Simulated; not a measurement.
**Calculated ¹¹⁹Sn Mössbauer parameters for HfO2 with Sn replacing Hf**

Cell: a supercell of HfO2 (space group P4_2/nmc) built from a Materials Project structure (computed, not necessarily an observed phase), with the ions relaxed around the defect (PBE).

Space group I-4m2 (No. 119); a = 7.1160, c = 10.3437 Å.

| site | Wyckoff | site symmetry | x | y | z |
| --- | --- | --- | --- | --- | --- |
| Sn | 2d | -4m2 | 0.5000 | 0.0000 | 0.2500 |
| Hf2 | 2c | -4m2 | 0.5000 | 0.0000 | 0.7500 |
| Hf3 | 4e | 2mm. | 0.5000 | 0.5000 | 0.2521 |
| Hf5 | 8g | ..2 | 0.2496 | 0.7504 | 0.0000 |
| O9 | 8i | .m. | 0.2614 | 0.0000 | 0.3525 |
| O10 | 8i | .m. | 0.7599 | 0.5000 | 0.3527 |
| O13 | 8i | .m. | 0.5000 | 0.7301 | 0.3994 |
| O14 | 8i | .m. | 0.0000 | 0.2319 | 0.3983 |

One atom of each set is listed; the run and its k-mesh use a cell of 24 atoms with edges of 7.22, 7.22, 7.22 Å.

Computed with an electronic-structure code: DFT, PBE, plane waves and PAW, scalar-relativistic, 420 eV cutoff, Γ-centred 4×4×4 k-points, Fermi–Dirac smearing 0.01 eV.

Isomer shifts (against SnO₂) follow from the electron density at the nucleus, δ = α(ρ − ρ₀), with α = 0.099 mm s⁻¹ a₀³ and ρ₀ = 183191.44 a₀⁻³ from a line fitted to 8 measured compounds at this level of theory (rms miss 0.12 mm/s). ΔE_Q = ½eQV_zz(1 + η²/3)^½ with Q = -0.132 b for the 23.9 keV state.

Problem. What would the ¹¹⁹Sn spectrum's parameters be?

Solution. 

```csv
site,atoms,first shell,ρ − ρ₀ (a₀⁻³),δ (mm/s),ΔE_Q (mm/s),η
Sn,1,4 O at 2.00 Å; also 4 O at 2.47 Å,2.1,0.21,-0.47,0.00
```

The shift of Sn is typical of Sn(IV) in an ionic setting.

The defect repeats with the cell of 24 atoms, so it feels its images: sites between two images don't show the values beside a lone defect, and zeros or small values of η there can come from the images' arrangement. The relaxation keeps the site symmetry -4m2 of the start, so the impurity can't leave its site; a start off the site could end lower. Without spin–orbit coupling (the program notes it for Sn) the gradients can shift by some per cent, and by up to a factor of two, as the program warns. The cell keeps the host's lattice, where the PBE pressure is 9 GPa.

Run time: the run behind this (24 atoms in its input) took 15 min on one thread of AMD EPYC 7571. The command was `dft run input.yaml --threads 1 --pin off --max-ram 3072MiB --backend cpu --events-out ev --progress --plain --runs-dir out`. The machine was shared, so the time is rough. The program was a development build.
